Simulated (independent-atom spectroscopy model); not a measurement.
ZrHg₃: calculated X-ray and electron spectroscopy data

Density 13.836 g/cm³ (from a cell in the Crystallography Open Database); formula mass 693 g/mol; mass fractions Zr 13.2 %, Hg 86.8 %.

**Electron-excited X-ray lines.** Simulated for a thin foil from relativistic binary-encounter-Bethe cross sections with tabulated yields, Coster-Kronig feeding and branching; no absorption or detector response. Only a fixed set of main lines is modelled (Kα, Kβ; from Sc Lℓ, Lη, Lα, Lβ1-4,6,15, Lγ1-3; from Gd Mα and Mβ, which are rough), and Siegbahn partners within 80 eV are merged at their weighted mean. Lines under 0.5 % are left out.

Conditions: 120 keV beam, spectrum up to 20 keV.

| energy (keV) | assignment | relative intensity |
| --- | --- | --- |
| 1.792 | Zr Lℓ | 0.87 |
| 2.042 | Zr Lα1,2 | 22.4 |
| 2.124 | Zr Lβ1 | 9.3 |
| 2.195 | Hg Mα1,2 | 100.0 |
| 2.196 | Zr Lβ3,4 | 1.5 |
| 2.281 | Hg Mβ | 53.2 |
| 8.722 | Hg Lℓ | 3.0 |
| 9.899 | Hg Lα2 | 5.9 |
| 9.989 | Hg Lα1 | 51.9 |
| 10.647 | Hg Lη | 0.54 |
| 11.481 | Hg Lβ6 | 0.72 |
| 11.561 | Hg Lβ4 | 2.6 |
| 11.824 | Hg Lβ1 | 20.1 |
| 11.923 | Hg Lβ2,15 | 10.9 |
| 11.992 | Hg Lβ3 | 2.9 |
| 13.830 | Hg Lγ1 | 4.0 |
| 14.158 | Hg Lγ2 | 0.66 |
| 14.262 | Hg Lγ3 | 0.81 |
| 15.691 | Zr Kα2 | 3.4 |
| 15.775 | Zr Kα1 | 6.5 |
| 17.662 | Zr Kβ1,3 | 1.6 |

**X-ray optical constants.** With n = 1 − δ + iβ, δ and β are computed by summing Henke factors over the formula unit; they are rough near edges. The attenuation length counts photoabsorption alone, and no critical angle is given where β exceeds 0.3 δ.

```
hν (eV)          δ          β  attenuation length (μm)  critical angle (°)
  91.84  7.060e-02  4.057e-02                   0.0265                   –
   94.3  6.737e-02  3.698e-02                   0.0283                   –
    255  4.341e-03  8.001e-03                   0.0484                   –
  392.4  4.228e-03  5.890e-03                   0.0427                   –
    447  4.092e-03  4.705e-03                   0.0469                   –
 1253.6  1.033e-03  3.556e-04                    0.221                   –
 1486.7  7.375e-04  2.097e-04                    0.317                2.20
  16500  8.177e-06  9.458e-07                     6.32               0.232
```

The total electron density is 3.37 per Å³.

**Photon attenuation.** Mixture-rule values, computed from tabulated elemental coefficients (Elam et al. 2002): photoabsorption, coherent and incoherent scattering.

```
hν (keV)  μ/ρ (cm²/g)  half-value layer (mm)  photo (%)  coherent (%)  incoherent (%)
       5        659.1               0.000760       98.9           1.1             0.0
    16.8        111.9                0.00448       97.6           2.3             0.1
      80        2.188                  0.229       82.8          12.5             4.7
     100        4.709                  0.106       93.8           4.0             2.2
     200       0.8506                  0.589       82.7           6.5            10.8
     300       0.3503                   1.43       69.0           7.5            23.5
     356       0.2529                   1.98       61.6           7.5            30.8
     363       0.2442                   2.05       60.8           7.5            31.7
     629       0.1089                   4.60       36.4           5.9            57.7
   661.7       0.1027                   4.88       34.5           5.7            59.9
```

**Photoelectron survey.** Peak areas are calculated for a homogeneous solid (computed cross sections, dipole angular factors, TPP-2M paths, tabulated binding energies of the elements, no chemical shifts). The TPP-2M gap parameter is set to 0, which shortens the paths if the solid is an insulator. At this photon energy non-dipole terms are ignored and TPP-2M is extrapolated. Listed are full shells bound by more than 14 eV, with kinetic energy above 150 eV and area above 1 % of the strongest (a doublet is listed only if both partners pass the cuts on binding and kinetic energy, and then whole if its stronger partner passes 1 %); Auger lines and the 2s levels of N, O and F are left out, and shallow levels are bands in real solids.

Conditions: photon energy 2984.3 eV, 54.7° between source and analyser.

| binding energy (eV) | assignment | relative intensity |
| --- | --- | --- |
| 64.5 | Hg 5p3/2 | 5.5 |
| 83.1 | Hg 5p1/2 | 2.7 |
| 99.9 | Hg 4f7/2 | 16.0 |
| 104.0 | Hg 4f5/2 | 12.8 |
| 127.0 | Hg 5s | 2.5 |
| 178.8 | Zr 3d5/2 | 2.0 |
| 181.1 | Zr 3d3/2 | 1.4 |
| 329.8 | Zr 3p3/2 | 5.1 |
| 343.5 | Zr 3p1/2 | 2.7 |
| 358.8 | Hg 4d5/2 | 41.5 |
| 378.2 | Hg 4d3/2 | 29.6 |
| 430.3 | Zr 3s | 2.8 |
| 576.6 | Hg 4p3/2 | 26.6 |
| 680.2 | Hg 4p1/2 | 11.6 |
| 802.2 | Hg 4s | 8.9 |
| 2223.0 | Zr 2p3/2 | 16.6 |
| 2295.0 | Hg 3d5/2 | 100.0 |
| 2307.0 | Zr 2p1/2 | 8.1 |
| 2385.0 | Hg 3d3/2 | 64.6 |
| 2532.0 | Zr 2s | 3.9 |
